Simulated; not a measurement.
The K–Dy–I system

Method: DFT PBE, scalar-relativistic, plane waves, PAW, and for the lanthanide a 4f-in-core norm-conserving potential. The cells use cutoffs of 420 to 630 eV and Γ-centred k meshes spaced at most about 0.3 Å⁻¹ (about 0.25 or finer for metals, 2π included). No spin polarisation.

Formation energies are uncorrected and refer to the elements' standard structures at the same level.

Temperature and zero-point effects are left out. Weakly bound directions are ill-defined at this level, which has no dispersion term (KI3 P6_3/mmc, DyI3 P-62m). These runs have no spin–orbit coupling, which can matter for I. Kohn–Sham gaps at this level usually fall short of measured ones. The missing spin–orbit coupling can work the other way here. In K3I2 P-3m1, Dy3I2 R32, K2I3 P-3m1, KI2 P4/mmm, KI6 P6/mmm and others an odd number of valence electrons (the lanthanide is held trivalent, its 4f shell in the core) allows no gap without spin; another valence of the lanthanide, a larger cell or a magnetic state could open one. A magnetic state wasn't ruled out in cells without spin, among them K3I2 P-3m1, K2I3 P-3m1, KI2 P4/mmm, KI3 P6_3/mmc, KI6 P6/mmm. The reference form of I is held partly by dispersion forces, which this level lacks.

Database cells and invented structures were relaxed alike (other known phases may be missing); the table has the lowest at each composition. The lowest database cell of K (-0.001) lies slightly below the reference, and the hull starts from that value.

| phase | lowest structure | reached from | V (Å³/atom) | ΔE_f (eV/atom) | above hull (eV/atom) | gap on mesh (eV) |
| --- | --- | --- | --- | --- | --- | --- |
| K3I2 | P-3m1 (No. 164) | anti-A-type sesquioxide type (P-3m1) | 53.9 | -1.160 | 0.043 | 0.00 |
| Dy3I2 | R32 (No. 155) | Ni3S2 type (R32) | 32.8 | -0.380 | 0.358 | 0.00 |
| KI | Fm-3m (No. 225) | a cell as deposited in COD | 46.2 | -1.503 | 0.000 | 3.86 |
| K2I3 | P-3m1 (No. 164) | A-type sesquioxide type (P-3m1) | 46.9 | -1.033 | 0.169 | 0.00 |
| KI2 | P4/mmm (No. 123) | FeSi2 type (P4/mmm) | 48.4 | -0.963 | 0.039 | 0.00 |
| KI3 | P6_3/mmc (No. 194) | Ni3Sn (D0_19) type (P6_3/mmc) | 44.5 | -0.552 | 0.199 | 0.00 |
| DyI3 | P-62m (No. 189) | random cell | 55.6 | -1.382 | 0.000 | 2.23 |
| KI6 | P6/mmm (No. 191) | random cell | 49.1 | -0.219 | 0.210 | 0.00 |
| KDyI3 | Pm-3m (No. 221) | Nd3PbN type (Pm-3m) | 44.0 | -1.166 | 0.172 | 0.00 |

On the hull of the phases computed: KI, DyI3. The deepest is KI at -1.503 eV/atom. Invented structures that reach it: DyI3.

KI2 in this cell would release 39 meV/atom by parting into 33.3 % I + 66.7 % KI (shares of atoms). K3I2 in this cell would release 43 meV/atom by parting into 20.0 % K + 80.0 % KI (shares of atoms). K2I3 in this cell would release 169 meV/atom by parting into 20.0 % I + 80.0 % KI (shares of atoms).

The invented DyI3 lies 1224 meV/atom under the other phases. Space group P-62m (No. 189), hexagonal, a = 8.027 Å, c = 3.987 Å. Dy is surrounded by 6 I at 3.05 Å and 2 Dy at 3.99 Å; around I lie 2 Dy at 3.05 Å.

```
Dy I
1.0
     8.02714    0.00000    0.00000
    -4.01357    6.95170    0.00000
     0.00000    0.00000    3.98674
Dy I
1 3
Cartesian
  0.0000 0.0000 0.0000
  -1.1567 2.0034 1.9934
  2.8569 4.9483 1.9934
  2.3133 0.0000 1.9934
```

Some candidate types were left out of the draw beforehand, so a known form may be missing.

The lanthanide is trivalent by construction, without f bands, f moments or other valences. The reference runs of the other elements, and any phases without the lanthanide, used 420 eV, which shifts energies against them by under 10 meV/atom. The lanthanide's reference is the lowest of its hcp, dhcp and fcc cells.
